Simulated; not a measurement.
## FeP: 57Fe Mössbauer parameters

Cell: a COD entry whose atoms were relaxed with PBE, the cell held.

```
CELL_PARAMETERS angstrom
5.18700 0.00000 0.00000
0.00000 3.09300 0.00000
0.00000 0.00000 5.79300
ATOMIC_POSITIONS crystal
Fe 0.00119 0.75000 0.20190
Fe 0.99881 0.25000 0.79810
Fe 0.49881 0.25000 0.70190
Fe 0.50119 0.75000 0.29810
P 0.80812 0.75000 0.56833
P 0.19188 0.25000 0.43167
P 0.69188 0.25000 0.06833
P 0.30812 0.75000 0.93167
```

Atom numbers follow the list; atoms alike are taken as one site, whose name carries the number of the first.

Level of theory: DFT, r2SCAN, plane waves and PAW, scalar-relativistic, collinear spin, 500 eV cutoff, Γ-centred 9×15×8 k-points, Fermi–Dirac smearing 0.05 eV. Start moments as typed (μB): 5 -5 5 -5 0 0 0 0 by atom. The program fits them to the shells of the files, so those used differ somewhat.

Isomer shifts (against α-Fe) follow from the electron density at the nucleus, δ = α(ρ − ρ₀), with α = -0.330 mm s⁻¹ a₀³ and ρ₀ = 14889.24 a₀⁻³ from a line fitted to 9 measured compounds at this level of theory (rms miss 0.08 mm/s). ΔE_Q = ½eQV_zz(1 + η²/3)^½ with Q = 0.160 b for the 14.4 keV state. B_c is the Fermi-contact field along the atom's own moment; orbital and dipolar fields are not included.

Task: Where do the absorption lines lie when the magnetic splitting is averaged out (above the ordering temperature, with the gradients of this state)?

Result: Fe (4 atoms a cell): δ = 0.32, |ΔE_Q| = 0.69 mm/s, a doublet at -0.03 and 0.66 mm/s.

At this cell the principal stresses reach 5 GPa in size with r2SCAN, which can matter for small gradients. The program didn't check the stability of this electronic state in full, so a lower one may lie near. The run finds no gap above 0.1 eV (a metal, or nearly one), so the gradients can move by 10 % or more with the k-mesh. With these PAW files V_zz is typically within 2 to 3 % of all-electron values, but misses above 10 % occur on Fe. Semilocal functionals make gaps too small and can close them, so the real compound need not be a metal. The run lost most of its start moments on Fe; a state with other moments may lie lower. The magnetic order is the one that the run reached from its start moments, not necessarily the measured one. Semilocal functionals underestimate the core's spin polarisation, so contact fields of ionic iron come out too small in magnitude. On Fe B_c is a small difference of large parts, and can be wrong severalfold and even in sign.

The run took 6.3 min of wall time (24 min of CPU time) and 2.3 GiB at its peak, on 4 threads of AMD EPYC 7R43 64-Core Processor (Zen 3) (x86_64; 48 cores open to the job, memory cap 10.0 GiB, no GPU), a shared host with a load of 0.5 a core.
